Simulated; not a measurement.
**How far is this In3GaP2 from the hull?**

Computed with DFT PBE, scalar-relativistic, plane waves, PAW. All cells share a 420 eV cutoff and Γ-centred k meshes spaced at most about 0.3 Å⁻¹ (about 0.25 or finer for metals, 2π included). No spin polarisation.

The zero of energy is the elements' standard structures at the same level; no fitted shifts are applied. The references include black phosphorus.

All energies are static (0 K, no zero-point motion). The reference form of P is held partly by dispersion forces, which this level lacks.

The competitors are the elements and 7 reference phases of this chemical system (from databases or known types: GaP, In3Ga, InGa, InGa3, InGaP2, InP, InP3), relaxed at the same level; other known phases may be missing.

The candidate was reached from: random cell.

```cif
data_structure
_symmetry_space_group_name_H-M 'P4/mmm'
_symmetry_Int_Tables_number 123
_cell_length_a 5.4558
_cell_length_b 5.4558
_cell_length_c 5.2371
_cell_angle_alpha 90.000
_cell_angle_beta 90.000
_cell_angle_gamma 90.000
_cell_volume 155.88
loop_
_atom_site_label
_atom_site_type_symbol
_atom_site_symmetry_multiplicity
_atom_site_Wyckoff_symbol
_atom_site_fract_x
_atom_site_fract_y
_atom_site_fract_z
_atom_site_occupancy
In1 In 1 d 0.50000 0.50000 0.50000 1
In2 In 2 f 0.50000 0.00000 0.00000 1
Ga1 Ga 1 b 0.00000 0.00000 0.50000 1
P1 P 1 c 0.50000 0.50000 0.00000 1
P2 P 1 a 0.00000 0.00000 0.00000 1
```

Question: Into what would it decompose?

Answer: Its formation energy is 0.209 eV/atom. The lowest competing mixture at this composition is this:

```json
{"phase": "In", "space group": "-", "source": "element", "share of atoms": "0.3333", "ΔE_f (eV/atom)": "-0.0017"}
{"phase": "GaP", "space group": "F-43m (No. 216)", "source": "Materials Project", "share of atoms": "0.3333", "ΔE_f (eV/atom)": "-0.432"}
{"phase": "InP", "space group": "F-43m (No. 216)", "source": "Materials Project", "share of atoms": "0.3333", "ΔE_f (eV/atom)": "-0.245"}
```

The lowest database cell of In (-0.0017) lies slightly below the reference, hence the non-zero entry.

The mixture lies at -0.226 eV/atom, and the candidate lies 0.43 eV/atom above it. The candidate matches no cell in the subsets of the Crystallography Open Database and the Materials Project at hand. The margin is far too high for a likely synthesis.
